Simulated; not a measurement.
Crystals of one structure type (rock salt) and one family of elements, relaxed and computed with an electronic-structure code at the LDA level (PAW).

| crystal | V (Å³/atom) | gap (eV) |
|---|---|---|
| NaF | 11.41 | 6.46 |
| LiCl | 15.29 | 6.48 |
| KCl | 28.04 | 5.11 |
| NaI | 30.66 | 3.62 |
| KBr | 32.33 | 4.32 |
| RbCl | 32.43 | ? |
| KI | 39.61 | 3.87 |

**Question.** Fit a straight line to E_g against V and predict the withheld value.

**Answer.** Least squares on the 6 shown rows: E_g = -0.109 × V + (7.835), with a scatter of 0.43. For RbCl this gives 4.30. The run itself gave 4.85, which lies above the line by more than the scatter: volume alone doesn't fix the gap.

All cells were relaxed under the symmetry of their starts (and spin orders); stability against distortions was not tested throughout. Scalar-relativistic: spin–orbit coupling is off unless named, which matters more the heavier the elements.

Potentials: the later of the program's two PAW sets.
